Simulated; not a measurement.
One atom moved over a plane in TlSn

Method: DFT PBE, scalar-relativistic, plane waves, PAW. Cutoff 420 eV, Γ-centred 14×14×12 k-points, Gaussian smearing of 0.15 eV. Spin–orbit coupling is left out, which can shift energies with elements as heavy as these. No spin polarisation. Energies are free energies at this smearing, counted from the undisturbed cell; pressure is positive in compression.

Reference structure (as given, not relaxed at this level; it stands at 1.2 GPa, and it needn't be the usual structure):

```
CELL_PARAMETERS angstrom
3.61473 0.00000 0.00000
0.00000 3.61473 0.00000
0.00000 0.00000 4.37500
ATOMIC_POSITIONS crystal
Tl 0.00000 0.00000 0.00000
Sn 0.50000 0.50000 0.50000
```

Atom 1 (Tl) is moved by p along (0.000, 1.000, 0.000) and q along (0.000, 0.000, 1.000) (Å), all else fixed. Points are written (p, q).

Energy above the undisturbed cell in eV/cell (a dash: not computed):

| p \ q | -0.200 | -0.100 | 0.000 | 0.100 | 0.200 |
| --- | --- | --- | --- | --- | --- |
| -0.200 | 0.08 | 0.04 | 0.02 | 0.04 | 0.08 |
| -0.100 | 0.06 | – | 0.01 | – | 0.06 |
| 0.000 | 0.05 | 0.01 | 0.00 | 0.01 | 0.05 |
| 0.100 | 0.06 | – | 0.01 | – | 0.06 |
| 0.200 | 0.08 | 0.04 | 0.02 | 0.04 | 0.08 |

Pressure in GPa:

| p \ q | -0.200 | -0.100 | 0.000 | 0.100 | 0.200 |
| --- | --- | --- | --- | --- | --- |
| -0.200 | 2.0 | 1.6 | 1.4 | 1.6 | 2.0 |
| -0.100 | 1.8 | – | 1.3 | – | 1.8 |
| 0.000 | 1.7 | 1.4 | 1.2 | 1.4 | 1.7 |
| 0.100 | 1.8 | – | 1.3 | – | 1.8 |
| 0.200 | 2.0 | 1.6 | 1.4 | 1.6 | 2.0 |

Cost: 8 of the runs behind this (PBE single point; inputs of 2 atoms) needed 4.4 to 20 s of wall time each (median 13 s), on one thread (processor not recorded). The program was a development build.
